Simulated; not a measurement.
Input:

NbO:
```
NbO
1.0
    4.21707     0.00000     0.00000
    0.00000     4.21707     0.00000
    0.00000     0.00000     4.21707
Nb O
3 3
Direct
  0.50000   0.00000   0.50000
  0.00000   0.50000   0.50000
  0.50000   0.50000   0.00000
  0.00000   0.50000   0.00000
  0.50000   0.00000   0.00000
  0.00000   0.00000   0.50000
```

This is the r²SCAN-relaxed structure.

Question: All from DFT-r²SCAN with PAW potentials, unless another level is named. Give the electronic character.

Answer: metallic (no gap).

Question: Predict the formation energy from the elements (no fitted shifts).

Answer: -2.20 eV/atom.

Question: Next, the density of states at the Fermi level?

Answer: 0.36 states/eV per atom (mean over ±0.08 eV).

Space group Pm-3m. The first step of the workflow began from a Materials Project structure, measured or hypothetical; the Crystallography Open Database files this formula in space group No. 221, but the cells were not matched. Its standing as an ambient phase is unchecked. The cell was relaxed with r²SCAN under the symmetry of its start; its stability against distortions is not shown here. No spin polarisation was allowed. With an odd number of electrons in the cell and no spin polarisation, the count alone makes it a metal. The references are the lowest solids computed at this level, not always the standard phases (solids in place of the gases). Scalar-relativistic: spin–orbit coupling is off unless named, which matters more the heavier the elements.

Potentials: the later of the program's two PAW sets.
